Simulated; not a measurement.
## How far is this CdBr2 from the hull?

These are results of DFT PBE, scalar-relativistic, plane waves, PAW, not measurements. Settings: cutoff 420 eV, Γ-centred meshes spaced at most about 0.3 Å⁻¹ (2π included), Gaussian smearing. No spin polarisation.

Formation energies are uncorrected and refer to the elements' standard structures at the same level. The references include crystalline Br.

These are static total energies at zero pressure. No dispersion correction is applied, so the spacing and binding between layers, chains or molecules are poorly described (Immm, R-3m), and this can change margins and order among such cells. The reference form of Br is held partly by dispersion forces, which this level lacks.

The competitors are the elements and 1 reference phase of this chemical system (from databases or known types: CdBr2), relaxed at the same level; other known phases may be missing.

The candidate was reached from: SmHg2 type (C2/m), changed on relaxing.

```
Cd Br
1.0
    -1.94846    3.83417    3.87427
     1.94846   -3.83417    3.87427
     1.94846    3.83417   -3.87427
Cd Br
1 2
Direct
  0.00000 0.00000 0.00000
  0.23969 0.73969 0.50000
  0.76031 0.26031 0.50000
```

Question: Is it stable, and against what?

Answer: Not the lowest form: another structure of the same formula lies lower. Its formation energy is -0.765 eV/atom. The lowest competing phase at this composition is this:

```tsv
phase	space group	source	share of atoms	ΔE_f (eV/atom)
CdBr2	R-3m (No. 166)	Materials Project	1.0000	-0.887
```

The candidate lies 122 meV/atom above this phase. The candidate matches no cell in the subsets of the Crystallography Open Database and the Materials Project at hand. It is metastable at best. Whether it is a true minimum wasn't tested by phonons.
